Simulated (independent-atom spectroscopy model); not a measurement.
## Electron backscattering and penetration of KV₄O₈

Material: KV₄O₈, density 4.255 g/cm³ (from a cell in the Crystallography Open Database). Monte Carlo simulation with 6000 electron tracks, free-atom Dirac elastic cross sections and the Joy-Luo stopping power; no straggling, secondaries or channelling.

Input settings:

```yaml
task: "sem"
elements: ["K", "V", "O"]
counts: [1, 4, 8]
density: 4.255   # g/cm^3
beam_energy: [5, 10, 15]   # keV
tilt: 45   # deg
```

Beam tilt 45° from the normal.

```csv
beam (keV),backscatter coefficient,mean exit energy / beam energy,depth holding 99 % of tracks (nm),median deposition depth (nm),radius holding 90 % of exits (nm)
5,0.31,0.68,190,56,130
10,0.31,0.68,600,180,410
15,0.30,0.68,1200,370,830
```

Run: 0.73 s of CPU time on 1 thread of Intel(R) Xeon(R) Processor @ 2.60GHz (shared host), peak memory 0.87 GiB.
